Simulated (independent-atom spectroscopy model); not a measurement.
X-ray reflectivity of Nb / Cu / Al₂O₃

Simulated: specular X-ray reflectivity by Parratt recursion with Névot-Croce roughness and Henke factors; no beam divergence or background; θ is the grazing angle of incidence, not 2θ. Photon energy 17479.3 eV; layers from the top.

| layer | density (g/cm³) | thickness (nm) | roughness of its top (nm) |
| --- | --- | --- | --- |
| Nb | 8.1 | 20.3 | 0.39 |
| Cu | 8.42 | 30.2 | 0.31 |
| Al₂O₃ | 3.95 | substrate | 0.5 |

```tsv
θ (°)	log₁₀ R
0.06	-0.01
0.07	-0.01
0.08	-0.01
0.09	-0.01
0.1	-0.01
0.11	-0.01
0.12	-0.01
0.13	-0.02
0.14	-0.02
0.15	-0.02
0.16	-0.03
0.17	-0.06
0.18	-0.25
0.19	-0.65
0.2	-0.89
0.21	-0.75
0.22	-1.75
0.23	-1.24
0.24	-2.06
0.25	-1.42
0.26	-1.35
0.27	-1.99
0.28	-1.68
0.29	-1.67
0.3	-2.56
0.31	-2.18
0.32	-1.92
0.33	-2.43
0.34	-2.35
0.35	-1.96
0.36	-2.17
0.37	-2.95
0.38	-2.50
0.39	-2.39
0.4	-3.02
0.41	-2.94
0.42	-2.42
0.43	-2.53
0.44	-3.11
0.45	-2.82
0.46	-2.60
0.47	-2.94
0.48	-3.84
0.49	-3.01
0.5	-2.89
0.51	-3.36
0.52	-3.37
0.53	-2.90
0.54	-2.94
0.55	-3.49
0.56	-3.64
0.57	-3.22
0.58	-3.38
0.59	-4.18
0.6	-3.53
0.61	-3.22
0.62	-3.40
0.63	-3.91
0.64	-3.56
0.65	-3.38
```

The reflectivity stays below one half from 0.19° on. Away from its ends the grid shows 14 minima deeper than 0.02 in log₁₀ R, and log₁₀ R is -3.4 at 0.65°.
